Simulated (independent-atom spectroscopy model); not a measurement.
Simulated ion backscattering from a thin film (Rutherford cross sections with L'Ecuyer screening, mean atomic weights, no energy loss or resonances); ideal resolution, and atoms about as light as the ion give no peak. Conditions: 1.5 MeV ⁴He ions, scattering angle 170°.

Q: Which composition gives this spectrum?

| energy (keV) | relative intensity |
| --- | --- |
| 110 | 0.12 |
| 849 | 2.7 |
| 1226 | 100.0 |
| 1306 | 69.1 |

In this model the signal per atom, relative to the largest, is 0.00171 for the peak at 110, 0.0794 for the peak at 849, 0.482 for the peak at 1226, 1.00 for the peak at 1306.

A. Li₂In₄SiSe₈
B. Li₂In₃SiSe₇
C. Li₂In₂SiSe₆
D. Li₂In₄Si₃Se₆

A: C. Assignments: 110 Li, 849 Si, 1226 Se, 1306 In. Intensity over signal per atom gives Li 0.12/0.00171 ≈ 69, Si 2.7/0.0794 ≈ 35, Se 100.0/0.482 ≈ 210, In 69.1/1.00 ≈ 69, in the ratio 2 : 1 : 6 : 2.
